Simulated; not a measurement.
hypothetical Al2O3 (space group Cc)

```xyz
10
Lattice="4.9112 -2.7651 0.0000 4.9112 2.7651 0.0000 -3.0915 0.0000 4.7871" Properties=species:S:1:pos:R:3 pbc="T T T"
Al    -0.7914     0.4237     2.4762
Al     0.7544    -0.4237     0.0826
Al     5.7852     0.3083     2.3563
Al     4.2394    -0.3083     4.7499
O     -1.1414     0.7904     4.2351
O      0.4043    -0.7904     1.8416
O      5.9024     0.0204     4.1338
O      7.4481    -0.0204     1.7402
O      3.1866     0.9023     4.1521
O      4.7323    -0.9023     1.7585
```

E(V) scan at fixed shape, V₀ the volume above. The atoms relax within the cell's symmetry.

The numbers are results of PBE (plane waves to 420 eV, PAW, scalar-relativistic), not measurements. k mesh 7×7×7 (Γ-centred), Fermi-Dirac smearing 0.05 eV. E stands for the smeared free energy. Stress and pressure are positive under compression. With the shape held, the modulus is that of even scaling; a crystal free to change shape is softer. Al2O3 was placed on the given prototype; in this space group it isn't among the measured cells at hand, so it is a hypothetical phase, unless it forms under other conditions; the measured ambient cells at hand have space group No. 167. Al2O3 was relaxed with its symmetry unable to fall. The zero of ΔE is the relaxed starting cell.

```tsv
V (Å³/atom)	ΔE (meV/atom)
11.702	43.1
11.918	29.8
12.135	19.0
12.352	withheld
12.568	4.7
12.785	1.2
13.002	0.0
13.219	1.1
13.435	4.4
13.652	9.8
13.869	17.2
14.085	26.4
14.302	37.3
```

Problem. Fit a third-order Birch-Murnaghan form (E₀, V₀, B₀, B₀′ free) to the given rows and predict ΔE at V = 12.352.

Solution. Least squares on the 12 given rows: ΔE = E₀ + (9V₀B₀/16)·y²·[2 + (B₀′ − 4)y], y = (V₀/V)^(2/3) − 1, with V₀ = 13.004 Å³/atom, B₀ = 99.39 GPa (160.2 GPa = 1 eV/Å³; the term in eV is multiplied by 1000), B₀′ = 1.12, E₀ = 0.08 meV/atom; root-mean-square residual 0.08 meV/atom. At 12.352 the fit gives 10.6 meV/atom; the calculation gives 10.6 meV/atom, the same to the digits shown. For the pressure the fit gives 5.2 GPa against the computed 5.3 GPa.

(Under strain, the slope of the energy per volume gives the stress and its curvature an elastic modulus.)
